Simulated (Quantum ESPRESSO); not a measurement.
Field gradients of CsSnI$_{3}$ from PBE PAW (JTH datasets; density from pw.x of a modified build of Quantum ESPRESSO, gradients reconstructed from it by a script), 20 Ha, k-mesh 3×3×4 through Γ:

```
CELL_PARAMETERS angstrom
      8.66039     0.00000     0.00000
      0.00000     8.66039     0.00000
      0.00000     0.00000     6.36120
ATOMIC_POSITIONS crystal
  Cs 0.00000 0.50000 0.00000
  Cs 0.50000 0.00000 0.00000
  Sn 0.50000 0.50000 0.50000
  Sn 0.00000 0.00000 0.50000
  I  0.80659 0.69341 0.50000
  I  0.19341 0.30659 0.50000
  I  0.30659 0.80659 0.50000
  I  0.69341 0.19341 0.50000
  I  0.50000 0.50000 0.00000
  I  0.00000 0.00000 0.00000
```
The cell comes from the Materials Project (a computed structure). It is CsSnI3 in P4/mbm; whether this form has been observed was not checked. Stability against distortions was not tested.

Vzz is the sum of three terms, each taken along its main axis: the smooth valence density, the ions (nucleus and frozen core) with the augmentation charges of all other spheres, and the all-electron minus smooth density in the atom's own sphere. The split hangs on the datasets.  Cores are frozen. Cs, Sn, I had no test against all-electron runs. Spin–orbit coupling is left out, a limit on Cs, Sn, I.

```
site                   smooth valence density  ions and other spheres  own sphere  Vzz (a.u.)
---------------------  ----------------------  ----------------------  ----------  ----------
Cs (atoms 1, 2)                         0.024                  -0.023         [?]         [?]
Sn (atoms 3, 4)                         0.012                  -0.010         [?]         [?]
I1 (atoms 5, 6, 7, 8)                  -0.075                   0.115         [?]         [?]
I2 (atoms 9, 10)                       -0.086                   0.126         [?]         [?]
```

**Question.** Some entries are withheld; supply them.

**Answer.** 
- Cs (atoms 1, 2), own sphere: 0.378
- Cs (atoms 1, 2), Vzz (a.u.): 0.379
- Sn (atoms 3, 4), own sphere: 0.251
- Sn (atoms 3, 4), Vzz (a.u.): 0.253
- I1 (atoms 5, 6, 7, 8), own sphere: 3.786
- I1 (atoms 5, 6, 7, 8), Vzz (a.u.): 3.825
- I2 (atoms 9, 10), own sphere: 3.841
- I2 (atoms 9, 10), Vzz (a.u.): 3.881
